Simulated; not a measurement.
Mo₂CH₂O₂:
```yaml
crystal:
  lattice:
    - [2.95545, 0.00000, 0.00000]
    - [-1.47772, 2.55949, 0.00000]
    - [0.00000, 0.00000, 41.00000]
  atoms:
    - { symbol: H, position: [0.00000, 0.00000, 0.41117] }
    - { symbol: O, position: [0.00000, 0.00000, 0.43483] }
    - { symbol: Mo, position: [0.66667, 0.33333, 0.46951] }
    - { symbol: C, position: [0.00000, 0.00000, 0.50000] }
    - { symbol: Mo, position: [0.33333, 0.66667, 0.53049] }
    - { symbol: O, position: [0.00000, 0.00000, 0.56517] }
    - { symbol: H, position: [0.00000, 0.00000, 0.58883] }
```
The layer is periodic in x and y and isolated along z.

Relaxed with r²SCAN+D4.

Q: Tabulate the total density of states from plane-wave PAW r²SCAN+D4.

A: States/eV per cell of 7 atoms, means over 0.25 eV bins, energy of the bin centre from the Fermi level.

```tsv
E (eV)	total
-7.85	3.99
-7.60	4.20
-7.35	2.72
-7.10	2.65
-6.85	2.57
-6.60	6.78
-6.35	2.75
-6.10	2.24
-5.85	9.40
-5.60	7.79
-5.35	1.38
-5.10	3.63
-4.85	2.02
-4.60	0.84
-4.35	0.34
-4.10	0.91
-3.85	1.17
-3.60	1.61
-3.35	1.21
-3.10	1.46
-2.85	0.70
-2.60	0.65
-2.35	1.15
-2.10	0.99
-1.85	0.98
-1.60	1.65
-1.35	1.29
-1.10	1.08
-0.85	0.90
-0.60	2.60
-0.35	3.05
-0.10	2.54
0.15	2.46
0.40	2.52
0.65	2.77
0.90	3.52
1.15	5.78
1.40	5.23
1.65	4.06
```

Space group P-3m1 (M2XT2 MXene (hcp sites)-type). The layer was typed in or built on a layer type; whether it exists free-standing was not checked. Symmetry was held in the r²SCAN+D4 relaxation; its stability against distortions is not shown here. The run is not spin-polarised. No Hubbard U is applied. Spin–orbit coupling is left out wherever it is not named.

Potentials: the later of the program's two PAW sets.
